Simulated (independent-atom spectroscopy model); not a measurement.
X-ray reflectivity of SnO₂ / Si₃N₄ / Si

Simulated: specular X-ray reflectivity by Parratt recursion with Névot-Croce roughness and Henke factors; no beam divergence or background; θ is the grazing angle of incidence, not 2θ. Photon energy 6930.3 eV; layers from the top.

```
layer  density (g/cm³)  thickness (nm)  roughness of its top (nm)
 SnO₂             6.82            7.19                       0.78
Si₃N₄             2.96            1.94                       0.43
   Si             2.33       substrate                       0.65
```

(θ (°), log₁₀ R): (0.100, -0.03), (0.150, -0.04), (0.200, -0.06), (0.250, -0.09), (0.300, -0.21), (0.350, -0.33), (0.400, -0.47), (0.450, -0.65), (0.500, -0.86), (0.550, -1.11), (0.600, -1.40), (0.650, -1.74), (0.700, -2.15), (0.750, -2.63), (0.800, -3.10), (0.850, -3.17), (0.900, -3.00), (0.950, -2.88), (1.000, -2.83), (1.050, -2.85), (1.100, -2.91), (1.150, -3.00), (1.200, -3.14), (1.250, -3.31), (1.300, -3.54), (1.350, -3.83), (1.400, -4.22), (1.450, -4.83), (1.500, -6.00), (1.550, -5.16), (1.600, -4.66), (1.650, -4.43), (1.700, -4.31), (1.750, -4.27), (1.800, -4.29), (1.850, -4.35), (1.900, -4.46), (1.950, -4.61), (2.000, -4.80), (2.050, -5.04)

The reflectivity stays below one half from 0.35° on. Away from its ends the grid shows 2 minima deeper than 0.02 in log₁₀ R, and log₁₀ R is -5.0 at 2.05°.
